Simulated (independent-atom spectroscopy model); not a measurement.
X-ray reflectivity of Ti / VO₂ / SiO₂ / SiC

Calculated: specular X-ray reflectivity by Parratt recursion with Névot-Croce roughness and Henke factors; no beam divergence or background; θ is the grazing angle of incidence, not 2θ. Photon energy 17479.3 eV; layers from the top.

```csv
layer,density (g/cm³),thickness (nm),roughness of its top (nm)
Ti,4.45,1.88,0.53
VO₂,4.23,31.1,0.63
SiO₂,2.06,16.3,0.79
SiC,3.21,substrate,0.28
```

```csv
θ (°),log₁₀ R
0.06,-0.01
0.07,-0.01
0.08,-0.01
0.09,-0.01
0.1,-0.02
0.11,-0.02
0.12,-0.03
0.13,-0.06
0.14,-0.42
0.15,-0.98
0.16,-0.92
0.17,-1.04
0.18,-1.67
0.19,-1.83
0.2,-1.27
0.21,-1.39
0.22,-2.19
0.23,-2.40
0.24,-1.86
0.25,-1.94
0.26,-2.22
0.27,-2.35
0.28,-2.61
0.29,-2.91
0.3,-2.41
0.31,-2.22
0.32,-2.44
0.33,-3.32
0.34,-3.13
0.35,-2.63
0.36,-2.66
0.37,-2.99
0.38,-3.17
0.39,-3.17
0.4,-3.43
0.41,-3.38
0.42,-3.01
0.43,-2.96
0.44,-3.33
0.45,-4.37
```

The reflectivity stays below one half from 0.14° on. Away from its ends the grid shows 6 minima deeper than 0.02 in log₁₀ R, and log₁₀ R is -4.4 at 0.45°.
